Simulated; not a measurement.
VBiO4:
```
CELL_PARAMETERS angstrom
     -3.65199     3.65199     3.20235
      3.65199    -3.65199     3.20235
      3.65199     3.65199    -3.20235
ATOMIC_POSITIONS crystal
  V  0.25000 0.75000 0.50000
  V  0.50000 0.50000 0.00000
  Bi 0.00000 0.00000 0.00000
  Bi 0.75000 0.25000 0.50000
  O  0.67006 0.48892 0.81886
  O  0.23892 0.92006 0.31886
  O  0.67006 0.85120 0.18114
  O  0.60120 0.92006 0.68114
  O  0.07994 0.39880 0.31886
  O  0.51108 0.32994 0.18114
  O  0.07994 0.76108 0.68114
  O  0.14880 0.32994 0.81886
```

Relaxed with PBEsol. Special points in fractions of this cell's reciprocal vectors: Γ (0.000, 0.000, 0.000); X (0.000, 0.000, 0.500); M (-0.500, 0.500, 0.500); Z (0.442, 0.442, -0.442); Z0 (-0.442, 0.558, 0.442); P (0.250, 0.250, 0.250); N (0.000, 0.500, 0.000).

Task: List the band energies nearest the valence-band maximum at these points for plane-wave PAW PBEsol.

Result: In eV from the valence-band maximum; about four levels below and three above (degenerate sets whole), none deeper than 8.9 eV; points with the same levels are listed once.

```tsv
k	below	above
Γ	-0.94 -0.79 -0.79 -0.53	2.96 3.52 3.57
X	-0.88 -0.88 -0.65 -0.65	3.15 3.15 3.46 3.46
M	-1.06 -1.06 -0.79 -0.79	3.37 3.37 3.50 3.50
Z	-1.08 -1.08 -1.07 -0.40	3.00 3.51 3.53 3.53
P	-0.82 -0.82 -0.32 -0.32	2.77 2.77 3.24 3.24
N	-1.10 -0.83 -0.66 -0.19	2.60 3.10 3.23
```

Space group I4_1/amd. The workflow started from a Materials Project entry (that database holds measured and hypothetical structures alike); the Crystallography Open Database files this formula in space group No. 141, but the cells were not matched. This is the tetragonal zircon-type form, not the phase usual at ambient conditions (monoclinic, a distorted scheelite). Symmetry was held in the PBEsol relaxation; whether a distortion lowers the energy is not shown. The run is not spin-polarised. No Hubbard U is applied. Spin–orbit coupling is left out wherever it is not named.

Potentials: the later of the program's two PAW sets.
